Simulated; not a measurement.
Relaxed-ion elastic tensor of LiNbO₃ in space group R3c (No. 161; Li on 6a, Nb on 6a, O on 18b) in GPa (Voigt order), the unnamed program at the PBEsol level (PAW); density 4.67 g/cm³, 10.52 Å³ per atom.

```tsv
	1	2	3	4	5	6
1	198	59.9	68.5	9.6	0.0	0.0
2	59.9	198	68.5	-9.6	0.0	0.0
3	68.5	68.5	233	0.0	0.0	0.0
4	9.6	-9.6	0.0	58.1	0.0	0.0
5	0.0	0.0	0.0	0.0	58.1	9.6
6	0.0	0.0	0.0	0.0	9.6	69.0
```

Task: Is the crystal mechanically stable?

Result: Yes: the smallest eigenvalue of C is 52.5 GPa.

Task: Work out the Voigt, Reuss and Hill averages.

Result: K_V = 114, K_R = 113, K_H = 113; G_V = 65.8, G_R = 63.8, G_H = 64.8 GPa.

Task: Give Young's modulus, Poisson's ratio, Pugh's ratio and the universal anisotropy index.

Result: E = 9KG/(3K + G) = 163 GPa; ν = 0.26; K/G = 1.75 (near the Pugh limit of 1.75, no verdict); A_U = 5G_V/G_R + K_V/K_R − 6 = 0.17.

Task: Estimate the sound speeds and the Debye temperature.

Result: v_l = √((K + 4G/3)/ρ) = 6540 m/s, v_t = √(G/ρ) = 3730 m/s, mean 4140 m/s; Θ = (h/k)(3n/4πV)^(1/3) v_m = 563 K.

Task: How much does each axis shrink under pressure?

Result: Linear compressibilities β_i = Σ_j S_ij (j = 1 to 3): x 3.2, y 3.2, z 2.4 per TPa.

The PBEsol relaxation kept the symmetry of its start. The run is not spin-polarised.

Potentials: the earlier of the program's two PAW sets. The files were generated under PBE; for other functionals the program regenerates the frozen cores, and for LDA and PBEsol the local potential too.
